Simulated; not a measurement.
## LiMnVF6: which magnetic order is lowest?

```
Li Mn V F
1.0
     4.73500    0.00000    0.00000
     0.00000    4.73500    0.00000
     0.00000    0.00000    9.41000
Li Mn V F
2 2 2 12
Direct
  0.00000 0.00000 0.33700
  0.50000 0.50000 0.83700
  0.00000 0.00000 0.00000
  0.50000 0.50000 0.50000
  0.00000 0.00000 0.66540
  0.50000 0.50000 0.16540
  0.31050 0.31050 0.00900
  0.18950 0.81050 0.50900
  0.68950 0.68950 0.00900
  0.81050 0.18950 0.50900
  0.30620 0.30620 0.32080
  0.19380 0.80620 0.82080
  0.69380 0.69380 0.32080
  0.80620 0.19380 0.82080
  0.71230 0.71230 0.66690
  0.78770 0.21230 0.16690
  0.28770 0.28770 0.66690
  0.21230 0.78770 0.16690
```

All energies were calculated with an electronic-structure code (r2SCAN with U_eff = 2.7 eV on Mn d, U_eff = 1.0 eV on V d (all-electron-ortho-atomic projectors); 500 eV; 6×6×3 Γ-centred mesh; fermi-dirac occupations of width 0.050 eV). The atoms are fixed and numbered as listed; spin is collinear, without spin-orbit coupling.

Different starts of the self-consistent cycle ended in different solutions. Their moments in μB:

```tsv
state	Mn3	Mn4	V5	V6	other atoms together	size of the net moment a cell
A	4.25	4.25	-1.52	-1.52	0.17	6.00
B	0.00	0.00	0.00	0.00	0.00	0.00
C	4.25	-4.25	1.52	-1.52	0.00	0.00
D	4.25	4.25	1.55	1.55	0.36	14.00
```

Site moments are taken in small spheres that don't touch (radius about 0.4 of the atom's shortest bond), so those of the magnetic atoms read low, and they needn't add up to the net moment. State B was run without spin polarisation.

Question: Which state has the lowest energy at zero smearing, and how far up are the others?

Answer: State C (antiparallel, compensated) comes first by a margin too small to trust; A (antiparallel, not compensated) lies 0.3 meV above it, D (parallel moments) lies 7.8 meV above it, B (without moments) lies 750 meV above it, all counted an atom of the cell. The two lowest differ by only 1.5 meV for each atom with a column above, which mesh or functional could overturn.

Question: Which states have a gap on the mesh, and what pressure does each exert on this cell?

Answer: A: gap 1.85 eV, 0.8 GPa; B: no gap, -7.7 GPa; C: gap 1.87 eV, 0.8 GPa; D: gap 1.56 eV, 0.9 GPa (positive in compression). Moments take up room: without them the pressure is lower, so that state wants a smaller cell.

Question: What does magnetism gain here?

Answer: 750 meV an atom of the cell against state B, which has none. A run without spin would miss this and give wrong energies and forces. That state isn't the paramagnet, which keeps its moments, so this is no ordering energy, and a U raises it further by its penalty on part-filled orbitals.

Of 3 runs begun from atoms with typed moments, each in a different pattern, 1 ended in state C: one start isn't enough to call a state the ground state.

The cell is that of a Crystallography Open Database entry, unchanged.

Caveats: only orders that fit this cell and collinear spins were tried, so the true order may need a larger cell or canted moments; atoms and cell are not relaxed, and each state would relax in its own way; the U is a value in common use, not computed for this crystal; the k mesh is coarse, so differences of a few meV are uncertain where a state is a metal; one start a pattern, so a lower state of the same pattern may exist.
